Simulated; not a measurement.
The relaxed structure here is a generated cell of InP: the first start was made by placing the elements on the sites of a structure type, and the end was not matched to a known phase here, so it may be hypothetical. Known forms of InP include space group No. 216.

The end point of a relaxation of InP. Space group Fd-3m (No. 227), AFLOW prototype AB_cF16_227_a_b (B32, as in NaTl). Calculation: r2SCAN (plane waves to 500 eV, PAW, scalar-relativistic).

Space group Fd-3m, origin choice 1 (No. 227); a = b = c = 6.888 Å, α = β = γ = 90.00°

```json
[
 {"atom": "In", "site": "8a", "symmetry": "-43m", "x": "0.0000", "y": "0.0000", "z": "0.0000"},
 {"atom": "P", "site": "8b", "symmetry": "-43m", "x": "0.5000", "y": "0.5000", "z": "0.5000"}
]
```
(The calculation used a cell of 4 atoms; values per cell refer to that cell.)

```json
{
 "volume_per_atom": "20.43 Å³",
 "density": "5.93 g/cm³",
 "band_gap": "no gap (metallic)",
 "Density of states at the Fermi level": "about 0.38 states/eV/atom (0.05 eV Fermi–Dirac broadening, 12×12×12 k-mesh)",
 "shortest_distances": "In–In 2.98 Å; In–P 2.98 Å; P–P 2.98 Å",
 "k-mesh": "12×12×12"
}
```

No spin polarisation in the result.

The run could not lower the symmetry of its start; a shaken copy of this end point relaxes with r2SCAN to C2/m (No. 12), 0.77 eV/atom lower.
